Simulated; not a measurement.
ZnS (NiAs type, P6_3/mmc) at seven volumes, PBE in a plane-wave PAW code, shape and atoms relaxed at each. One row is withheld.

```json
[
 {"V (Å³/atom)": "15.309", "P (GPa)": "?", "gap on the k-mesh (eV)": "?"},
 {"V (Å³/atom)": "15.814", "P (GPa)": "6.11", "gap on the k-mesh (eV)": "0.36"},
 {"V (Å³/atom)": "16.318", "P (GPa)": "2.80", "gap on the k-mesh (eV)": "0.39"},
 {"V (Å³/atom)": "16.823", "P (GPa)": "0.00", "gap on the k-mesh (eV)": "0.41"},
 {"V (Å³/atom)": "17.328", "P (GPa)": "-2.37", "gap on the k-mesh (eV)": "0.43"},
 {"V (Å³/atom)": "17.832", "P (GPa)": "-4.38", "gap on the k-mesh (eV)": "0.43"},
 {"V (Å³/atom)": "18.337", "P (GPa)": "-6.08", "gap on the k-mesh (eV)": "0.44"}
]
```

Problem. Fit the shown pressures and predict the withheld one.

Solution. P = (3/2)B₀(x^(7/2) − x^(5/2))[1 + (3/4)(B′ − 4)(x − 1)] with x = (V₀/V)^(2/3). Least squares on the six rows gives V₀ = 16.823 Å³/atom, B₀ = 85.8 GPa, B′ = 4.55. At V = 15.309, x = 1.0649 and P = 10.03 GPa. The run itself gave 10.02 GPa.

Problem. Do the same for the gap.

Solution. A parabola in y = ln(V/V₀) gives E_g = 0.41 + (0.6)y + (-3)y² eV, coefficients rounded; at y = -0.0943 the unrounded fit gives 0.32 eV. The run gave 0.33 eV.

The start of the workflow was typed in or built on a structure type; neither database checked (COD, Materials Project) lists it. It is not the phase usual at ambient conditions (space group No. 186, 216). The cell was relaxed with PBE under the symmetry of its start; whether a distortion lowers the energy is not shown.

Potentials: the later of the program's two PAW sets.
